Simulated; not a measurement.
Input:

GaN:
```cif
data_Ga6N6
_chemical_formula_sum 'Ga6 N6'
_space_group_name_H-M_alt 'P 1'
_space_group_IT_number 1
_cell_length_a 3.15071
_cell_length_b 3.15071
_cell_length_c 15.42785
_cell_angle_alpha 90.000
_cell_angle_beta 90.000
_cell_angle_gamma 120.000
loop_
_space_group_symop_operation_xyz
  'x, y, z'
loop_
_atom_site_label
_atom_site_type_symbol
_atom_site_fract_x
_atom_site_fract_y
_atom_site_fract_z
_atom_site_occupancy
Ga1 Ga 0.00000 0.00000 0.99976 1
Ga2 Ga 0.00000 0.00000 0.49976 1
Ga3 Ga 0.66667 0.33333 0.83325 1
Ga4 Ga 0.33333 0.66667 0.33325 1
Ga5 Ga 0.66667 0.33333 0.16656 1
Ga6 Ga 0.33333 0.66667 0.66656 1
N1 N 0.00000 0.00000 0.87465 1
N2 N 0.00000 0.00000 0.37465 1
N3 N 0.66667 0.33333 0.70808 1
N4 N 0.33333 0.66667 0.20808 1
N5 N 0.66667 0.33333 0.04140 1
N6 N 0.33333 0.66667 0.54140 1
```

This is the LDA-relaxed structure.

Q: All from plane-wave PAW LDA, unless another level is named. Give the electronic dielectric constant ε∞ (DFPT)?

A: 5.74 (xx = yy), 5.92 (zz) on a 10×10×2 k-mesh. The zz value is not converged on this mesh: a run with a 14×14×4 mesh for the field response gives 5.73 and 5.80.

Q: What about the Born charges (a third of the trace)?

A: Ga +2.61 to +2.64, N -2.64 to -2.63 e.

Space group P6_3mc. The cell is a constructed one: a structure type filled with these elements. Its sites differ from those of the usual phase in this space group: another stacking or structure type. The cell was relaxed with LDA under the symmetry of its start; phonons on a q-mesh show no instability. Scalar-relativistic: spin–orbit coupling is off unless named, which matters more the heavier the elements.

Potentials: the later of the program's two PAW sets.
